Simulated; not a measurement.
## V3S and its competing phases

All numbers below come from an electronic-structure code, DFT PBE, scalar-relativistic, plane waves, PAW. Settings: cutoff 420 eV, Γ-centred meshes spaced at most about 0.3 Å⁻¹, and about 0.25 Å⁻¹ or finer for metals (2π included), Gaussian smearing. No spin polarisation.

Formation energies are uncorrected and refer to the elements' standard structures at the same level.

Temperature and zero-point effects are left out. In Pm-3m an odd number of electrons in the primitive cell allows no gap without spin; a larger cell or a magnetic state could open one. No Hubbard U is applied to the 3d shell of V. The reference form of S is held partly by dispersion forces, which this level lacks.

The competitors are the elements and 6 reference phases of this chemical system (from databases or known types: V3S, V3S4, V5S4, VS, VS2, VS4), relaxed at the same level; some compounds that the Crystallography Open Database lists (V5S8) aren't among them, so the margin is a lower bound.

The candidate was reached from: Pt3Pb type (Pm-3m).

```cif
data_structure
_symmetry_space_group_name_H-M 'Pm-3m'
_symmetry_Int_Tables_number 221
_cell_length_a 3.6843
_cell_length_b 3.6843
_cell_length_c 3.6843
_cell_angle_alpha 90.000
_cell_angle_beta 90.000
_cell_angle_gamma 90.000
_cell_volume 50.01
loop_
_atom_site_label
_atom_site_type_symbol
_atom_site_symmetry_multiplicity
_atom_site_Wyckoff_symbol
_atom_site_fract_x
_atom_site_fract_y
_atom_site_fract_z
_atom_site_occupancy
V1 V 3 c 0.50000 0.00000 0.50000 1
S1 S 1 a 0.00000 0.00000 0.00000 1
```

Question: Is it stable, and against what?

Answer: Not the lowest form: another structure of the same formula lies lower. Its formation energy is -0.128 eV/atom. The lowest competing phase at this composition is this:

| phase | space group | source | share of atoms | ΔE_f (eV/atom) |
| --- | --- | --- | --- | --- |
| V3S | P4_2/nbc (No. 133) | Materials Project | 1.0000 | -0.557 |

The candidate lies 0.43 eV/atom above this phase. Its margin to the true hull is at least that. The candidate matches no cell in the subsets of the Crystallography Open Database and the Materials Project at hand. A phase this far over the hull is unlikely to be made. The Crystallography Open Database lists this formula in another space group (No. 121).
